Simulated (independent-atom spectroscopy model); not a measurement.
Simulated survey. Each area is atoms × Dirac-Hartree-Slater cross section × dipole angular factor (unpolarised light) × TPP-2M mean free path, with flat transmission and tabulated elemental binding energies, so there are no chemical shifts. The TPP-2M gap parameter is set to 0, which shortens the paths if the solid is an insulator. At this photon energy non-dipole terms are ignored and TPP-2M is extrapolated. Listed are full shells bound by more than 14 eV, with kinetic energy above 150 eV and area above 1 % of the strongest (a doublet is listed only if both partners pass the cuts on binding and kinetic energy, and then whole if its stronger partner passes 1 %); Auger lines and the 2s levels of N, O and F are left out, and shallow levels are bands in real solids. Conditions: photon energy 5414.7 eV, 54.7° between source and analyser; density 6.593 g/cm³.

Q: Which composition gives this spectrum?

```tsv
binding energy (eV)	relative intensity
22.0	2.1
32.1	2.6
33.3	1.8
88.6	3.8
91.4	2.0
95.6	12.4
127.7	5.9
133.0	4.3
139.8	5.1
153.2	5.3
257.0	9.7
284.0	5.4
360.0	5.0
528.2	16.9
537.5	12.1
766.4	39.4
812.7	21.7
940.0	21.9
1021.8	26.3
1044.9	14.1
1127.5	27.9
1158.6	20.2
1196.2	28.9
1481.0	36.5
1614.0	19.4
1800.0	15.3
4132.0	100.0
4380.0	47.4
4698.0	23.3
```

In this model the signal per atom, relative to the largest, is 0.729 for the peak at 1481.0, 1.00 for the peak at 4132.0, 0.289 for the peak at 1196.2.

A. Eu₂ZnSb₂
B. Eu₁₁Zn₆Sb₁₂
C. EuZn₂Sb₂
D. Eu₂Zn₂Sb₃

A: C. Assignments: 22.0 Eu 5p, 32.1 Sb 4d5/2, 33.3 Sb 4d3/2, 88.6 Zn 3p3/2, 91.4 Zn 3p1/2, 95.6 Sb 4p, 127.7 Eu 4d5/2, 133.0 Eu 4d3/2, 139.8 Zn 3s, 153.2 Sb 4s, 257.0 Eu 4p3/2, 284.0 Eu 4p1/2, 360.0 Eu 4s, 528.2 Sb 3d5/2, 537.5 Sb 3d3/2, 766.4 Sb 3p3/2, 812.7 Sb 3p1/2, 940.0 Sb 3s, 1021.8 Zn 2p3/2, 1044.9 Zn 2p1/2, 1127.5 Eu 3d5/2, 1158.6 Eu 3d3/2, 1196.2 Zn 2s, 1481.0 Eu 3p3/2, 1614.0 Eu 3p1/2, 1800.0 Eu 3s, 4132.0 Sb 2p3/2, 4380.0 Sb 2p1/2, 4698.0 Sb 2s. Intensity over signal per atom gives Eu 36.5/0.729 ≈ 50, Sb 100.0/1.00 ≈ 100, Zn 28.9/0.289 ≈ 100, in the ratio 1 : 2 : 2.
